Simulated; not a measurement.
## Computed scan of one atom of the cell: TiS2 (CdI2 type)

Relaxed TiS2 (CdI2 type):

```
TiS2
1.0
    6.72118     0.00000     0.00000
   -1.68029     2.91036     0.00000
    0.00000     0.00000     5.52244
Ti S
2 4
Direct
  0.00000   0.00000   0.00000
  0.50000   0.00000   0.00000
  0.16667   0.66667   0.25857
  0.66667   0.66667   0.25857
  0.33333   0.33333   0.74143
  0.83333   0.33333   0.74143
```

Scan: atom 3 (S, nearest neighbour Ti at 2.409 Å; its periodic images, 3.4 Å or more away, move with it) is displaced along Cartesian x, direction (1.000, 0.000, 0.000) in Cartesian axes, by s. The other atoms stay.

Computed with PBE-D3(BJ) (plane waves to 420 eV, PAW, scalar-relativistic). k mesh 13×13×7 (Γ-centred), Fermi-Dirac smearing 0.05 eV. Energies are smeared free energies. Compression counts positive. With partly filled bands, energies and forces of such displacements shift with the k mesh and the smearing. F∥ is the force on the atom along that direction. F⊥ is the part of the force across the line. At this level the bands of TiS2 touch or barely overlap. TiS2 is run without spin polarisation. TiS2 was relaxed with its symmetry unable to fall. ΔE is measured from the undisplaced structure.

```
s (Å)   ΔE (meV/cell)  F∥ (eV/Å)  |F⊥| (eV/Å)  P (GPa)
------  -------------  ---------  -----------  -------
-0.240            193      1.625        0.440      0.8
-0.192            123      1.291        0.281      0.5
-0.144             69      0.963        0.167      0.3
-0.096             31      0.641        0.095      0.1
-0.048              8      0.320        0.048      0.0
0.000               0      0.001        0.003      0.0
0.048               8     -0.321        0.071      0.0
0.096              31     -0.646        0.176      0.1
0.144              70     -0.978        0.319      0.3
0.192             125     -1.318        0.502      0.5
0.240             196     -1.667        0.725      0.8
```

Read from the data:

The energy at s = 0.240 Å is 196 meV/cell and the force along the line at s = -0.240 Å comes out as 1.63 eV/Å. The force constant k = d²E/ds² at s = 0 (finite differences) comes out as 6.67 eV/Å². Shape of the curve: a single well with its minimum at or next to zero displacement. Harmonic estimate at the end of the scan: ½ks² = 192 meV/cell against the computed 196 meV/cell, so the well is close to harmonic there.

The 11 points together took around 29 core-minutes (rough).

(For displaced atoms, the force is minus the slope of the energy, and its curvature is a force constant, which sets phonon frequencies.)
